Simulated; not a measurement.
TiSi2 (Fddd), relaxed and computed with several functionals (plane waves, PAW).

| functional | a (Å) | c (Å) | V (Å³/atom) | ΔH_f (eV/atom) | B₀ by P(V) fit (GPa) |
|---|---|---|---|---|---|
| r²SCAN | 4.776 | 8.531 | 13.97 | -0.52 | 147 |
| LDA | 4.723 | 8.444 | 13.50 | -0.66 | 157 |
| PBE | [?] | [?] | [?] | [?] | [?] |

### Question
Complete the blanks.

### Answer

- PBE, a (Å): 4.802
- PBE, c (Å): 8.571
- PBE, V (Å³/atom): 14.17
- PBE, ΔH_f (eV/atom): -0.56
- PBE, B₀ by P(V) fit (GPa): 140

All cells were relaxed under the symmetry of their starts (and spin orders); stability against distortions was not tested throughout. Rows with no word on spin ran without spin polarisation.

Potentials: the earlier of the program's two PAW sets. The files were generated under PBE; for other functionals the program regenerates the frozen cores, and for LDA and PBEsol the local potential too.

The program is a plane-wave DFT code.

Formation energies count from the lowest solids of the elements computed at the same level, not from gases.
